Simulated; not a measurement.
Values for one crystal, relaxed and computed with plane-wave PAW PBEsol; other levels are named.

| Property | Result |
|---|---|
| Volume per atom | 14.61 Å³ |
| Band gap | 3.17 eV (indirect) |
| Smallest direct gap on the standard path | 3.36 eV |
| Poisson's ratio | 0.25 |
| Electronic dielectric constant ε∞ (DFPT) | 4.93 |
| Conduction-band minimum | at Γ |
| Electron effective mass with spin–orbit coupling, band 2 of 2 at the edge | 0.34 along [100], 0.40 along [110], 0.46 along [111] (mₑ) |

Q: Pick the material that matches.
(A) BaS, rock salt
(B) BaZrO3, cubic perovskite
(C) ZnS, R3m (Pearson symbol hR6)
(D) Zr3N4, I-43d (Zr on 12a, N on 16c)

A: B, BaZrO3, cubic perovskite

Space group Pm-3m (cubic perovskite). The cell was relaxed with PBEsol under the symmetry of its start. The run is not spin-polarised. Scalar-relativistic: spin–orbit coupling is off unless named, which matters more the heavier the elements.

Potentials: the later of the program's two PAW sets.
